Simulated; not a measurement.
HfGe2:
```cif
data_Ge8Hf4
_chemical_formula_sum 'Hf4 Ge8'
_space_group_name_H-M_alt 'Cmcm'
_space_group_IT_number 63
_space_group_name_Hall '-C 2c 2'
_cell_length_a 3.78137
_cell_length_b 14.74007
_cell_length_c 3.74661
_cell_angle_alpha 90.000
_cell_angle_beta 90.000
_cell_angle_gamma 90.000
loop_
_space_group_symop_operation_xyz
  'x, y, z'
  '-x, -y, -z'
  '-x, -y, z+1/2'
  'x, y, -z+1/2'
  'x, -y, -z'
  '-x, y, z'
  '-x, y, -z+1/2'
  'x, -y, z+1/2'
  'x+1/2, y+1/2, z'
  '-x+1/2, -y+1/2, -z'
  '-x+1/2, -y+1/2, z+1/2'
  'x+1/2, y+1/2, -z+1/2'
  'x+1/2, -y+1/2, -z'
  '-x+1/2, y+1/2, z'
  '-x+1/2, y+1/2, -z+1/2'
  'x+1/2, -y+1/2, z+1/2'
loop_
_atom_site_label
_atom_site_type_symbol
_atom_site_symmetry_multiplicity
_atom_site_Wyckoff_symbol
_atom_site_fract_x
_atom_site_fract_y
_atom_site_fract_z
_atom_site_occupancy
Hf1 Hf 4 c 0.00000 0.10460 0.75000 1
Ge1 Ge 4 c 0.00000 0.56108 0.25000 1
Ge2 Ge 4 c 0.00000 0.25030 0.25000 1
```
(The calculation used a cell of 6 atoms; values per cell refer to that cell.)

Relaxed at zero pressure with DFT-PBEsol with PAW potentials.

Question: The volume is lowered by 6 % and shape and atoms relax at that volume. What pressure results, and how do the axes share the change?

Answer: 8.6 GPa; a -1.8 %, b -2.6 %, c -1.6 %; the energy rises by 27 meV/atom.

Question: Give the new structure.

Answer: 
Space group Cmcm (No. 63); a = 3.7114 Å, b = 14.3510 Å, c = 3.6855 Å, α = 90.00°, β = 90.00°, γ = 90.00°

| atom | site | symmetry | x | y | z |
|---|---|---|---|---|---|
| Hf | 4c | m2m | 0.0000 | 0.1038 | 0.7500 |
| Ge | 4c | m2m | 0.0000 | 0.5616 | 0.2500 |
| Ge | 4c | m2m | 0.0000 | 0.2503 | 0.2500 |

The phase is kept; no other phase was compared at this pressure.

The first step of the workflow began from a Materials Project structure, measured or hypothetical; the Crystallography Open Database files this formula in space group No. 63, but the cells were not matched. Its standing as an ambient phase is unchecked. Symmetry was held in the PBEsol relaxation; its stability against distortions is not shown here. The run is not spin-polarised. Scalar-relativistic: spin–orbit coupling is off unless named, which matters more the heavier the elements.

Potentials: the later of the program's two PAW sets.
